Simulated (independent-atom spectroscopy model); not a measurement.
**Electron backscattering and penetration of Lu₅Pt₃**

Material: Lu₅Pt₃, density 13.804 g/cm³ (from a DFT-relaxed cell). Monte Carlo simulation with 6000 electron tracks, free-atom Dirac elastic cross sections and the Joy-Luo stopping power; no straggling, secondaries or channelling.

Beam tilt 0° from the normal.

| beam (keV) | backscatter coefficient | mean exit energy / beam energy | depth holding 99 % of tracks (nm) | median deposition depth (nm) | radius holding 90 % of exits (nm) |
| --- | --- | --- | --- | --- | --- |
| 7 | 0.46 | 0.76 | 150 | 43 | 71 |
| 15 | 0.47 | 0.76 | 460 | 130 | 230 |
| 30 | 0.46 | 0.78 | 1400 | 390 | 700 |

Run: 1.2 s of CPU time on 1 thread of Intel(R) Xeon(R) Processor @ 2.60GHz (shared host), peak memory 0.87 GiB.
